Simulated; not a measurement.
## Property card for AlN

AlN:
```xyz
2
Lattice="0.0000 2.0152 2.0152 2.0152 0.0000 2.0152 2.0152 2.0152 0.0000" Properties=species:S:1:pos:R:3 pbc="T T T"
Al     2.0152     2.0152     2.0152
N      0.0000     0.0000     0.0000
```

Space group Fm-3m (No. 225), rock salt; conventional cell a = 4.0304 Å, b = 4.0304 Å, c = 4.0304 Å, α = 90.00°, β = 90.00°, γ = 90.00°.

Method: the unnamed program at the HSE06 level (PAW). The cell and atoms are relaxed at this level. Other levels are named where they apply.

**Cell and energy**

```
Property             Result
---------------  ----------
Volume per atom     8.18 Å³
Density          4.16 g/cm³
```

**Electronic structure**

```
Quantity                                                       Result
----------------------------------------  ---------------------------
Band gap                                           6.14 eV (indirect)
Valence-band maximum                                             at Γ
Conduction-band minimum                   at X (3 equivalent valleys)
Smallest direct gap on the standard path                      7.35 eV
```

**Mechanics**

```
Property                             Result
----------------------------------  -------
Bulk modulus (Birch–Murnaghan fit)  280 GPa
Pressure derivative B′                  3.9
```

**Charges**

```
Quantity                                        Value
--------------------------------  -------------------
Bader charges                     Al +2.53, N -2.53 e
```

This is a known high-pressure phase of the composition, computed here at zero pressure and temperature. The cell was relaxed with HSE06 under the symmetry of its start; whether a distortion lowers the energy is not shown. The volume moved by -17 % from the first, cinnabar-type cell, which turned into rock salt in a PBEsol relaxation ahead of the HSE06 one. The hybrid was solved on a coarse mesh, the path and, where they were found, the r²SCAN edge points; its band edges are the extreme levels among these.

Potentials: the later of the program's two PAW sets.
